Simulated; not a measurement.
## AlH3 and its competing phases

Theory: DFT PBE, scalar-relativistic, plane waves, PAW. All cells share a 420 eV cutoff and Γ-centred k meshes spaced at most about 0.3 Å⁻¹ (about 0.25 or finer for metals, 2π included). No spin polarisation.

Formation energies are uncorrected and refer to the elements' standard structures at the same level (H₂ as a molecule).

All energies are static (0 K, no zero-point motion). With hydrogen, zero-point motion can shift formation energies by some tens of meV/atom.

The competitors are the elements and 1 reference phase of this chemical system (from databases or known types: AlH3), relaxed at the same level; other known phases may be missing.

The candidate was reached from: 6-connected net, bridging atoms on its edges.

```yaml
crystal:
  lattice:
    - [4.63037, 0.00000, 0.00000]
    - [-2.31519, 4.01002, 0.00000]
    - [0.00000, 0.00000, 4.46820]
  atoms:
    - { symbol: Al, position: [0.66667, 0.33333, 0.25000] }
    - { symbol: Al, position: [0.33333, 0.66667, 0.75000] }
    - { symbol: H, position: [0.50000, 0.00000, 0.00000] }
    - { symbol: H, position: [0.50000, 0.50000, 0.00000] }
    - { symbol: H, position: [0.00000, 0.50000, 0.00000] }
    - { symbol: H, position: [0.50000, 0.00000, 0.50000] }
    - { symbol: H, position: [0.50000, 0.50000, 0.50000] }
    - { symbol: H, position: [0.00000, 0.50000, 0.50000] }
```

Task: Is it stable, and against what?

Result: Not the lowest form: another structure of the same formula lies lower. Its formation energy is 0.191 eV/atom. The lowest competing phase at this composition is this:

```csv
phase,space group,source,share of atoms,ΔE_f (eV/atom)
AlH3,R-3c (No. 167),Materials Project,1.0000,-0.003
```

The candidate lies 194 meV/atom above this phase (193 meV/atom from unrounded values). The candidate matches no cell in the subsets of the Crystallography Open Database and the Materials Project at hand. It is metastable at best. Whether it is a true minimum wasn't tested by phonons.
